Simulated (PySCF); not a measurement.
# C4H5BF2 (SMILES C=C1C[C@@H](F)B1F): values from several kinds of calculation

**Molecular properties.** Dipole moment: 2.58 D (B3LYP/def2-TZVP, PySCF) [1]. Dipole moment: 2.42 D (PBE/def2-TZVP, PySCF) [1]. Highest occupied level: -7.83 eV (B3LYP/def2-TZVP, PySCF) [1]. Highest occupied level: -6.60 eV (PBE/def2-TZVP, PySCF) [1]. Mean static polarisability: 60.2 bohr³ (B3LYP/def2-TZVP, PySCF) [1]. Mean static polarisability: 61.9 bohr³ (PBE/def2-TZVP, PySCF) [1]. Orbital gap: 5.57 eV (B3LYP/def2-TZVP, PySCF) [1]. Orbital gap: 3.62 eV (PBE/def2-TZVP, PySCF) [1].

[1] gas phase, geometry PBE0-D3(BJ)/def2-SVP.

Levels differ between rows, so values are not all on one footing.
